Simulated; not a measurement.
V (bcc (W type)), relaxed and computed with several functionals (plane waves, PAW).

```json
[
 {"functional": "PBE", "a (Å)": "?", "B₀ by P(V) fit (GPa)": "?"},
 {"functional": "PBEsol", "a (Å)": "2.958", "B₀ by P(V) fit (GPa)": "197"},
 {"functional": "LDA", "a (Å)": "2.926", "B₀ by P(V) fit (GPa)": "210"}
]
```

Task: Some entries are withheld; supply them.

Result: 
- PBE, a (Å): 2.997
- PBE, B₀ by P(V) fit (GPa): 182

All cells were relaxed under the symmetry of their starts (and spin orders); stability against distortions was not tested throughout. Rows with no word on spin ran without spin polarisation.

Potentials: the earlier of the program's two PAW sets. The files were generated under PBE; for other functionals the program regenerates the frozen cores, and for LDA and PBEsol the local potential too.

The program is a plane-wave DFT code.
